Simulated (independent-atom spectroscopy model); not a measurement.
# X-ray reflectivity of Nb₂O₅ / Ru / TiN / GaN

Calculated: specular X-ray reflectivity by Parratt recursion with Névot-Croce roughness and Henke factors; no beam divergence or background; θ is the grazing angle of incidence, not 2θ. Photon energy 6930.3 eV; layers from the top.

```
layer  density (g/cm³)  thickness (nm)  roughness of its top (nm)
Nb₂O₅             4.17            3.16                       0.27
   Ru            11.23             3.7                       0.29
  TiN             4.58            5.46                       0.34
  GaN             6.15       substrate                       0.41
```

```
θ (°)  log₁₀ R
  0.1    -0.01
 0.15    -0.02
  0.2    -0.03
 0.25    -0.04
  0.3    -0.06
 0.35    -0.10
  0.4    -0.35
 0.45    -0.48
  0.5    -0.57
 0.55    -0.70
  0.6    -0.86
 0.65    -1.06
  0.7    -1.29
 0.75    -1.54
  0.8    -1.79
 0.85    -2.03
  0.9    -2.22
 0.95    -2.35
    1    -2.42
 1.05    -2.45
  1.1    -2.47
 1.15    -2.51
  1.2    -2.57
 1.25    -2.68
  1.3    -2.83
 1.35    -3.05
  1.4    -3.35
 1.45    -3.74
  1.5    -4.00
 1.55    -3.84
  1.6    -3.60
 1.65    -3.44
  1.7    -3.36
 1.75    -3.33
  1.8    -3.33
 1.85    -3.36
  1.9    -3.40
 1.95    -3.44
    2    -3.50
 2.05    -3.56
```

The reflectivity stays below one half from 0.4° on. Away from its ends the grid shows 1 minimum deeper than 0.02 in log₁₀ R, and log₁₀ R is -3.6 at 2.05°.
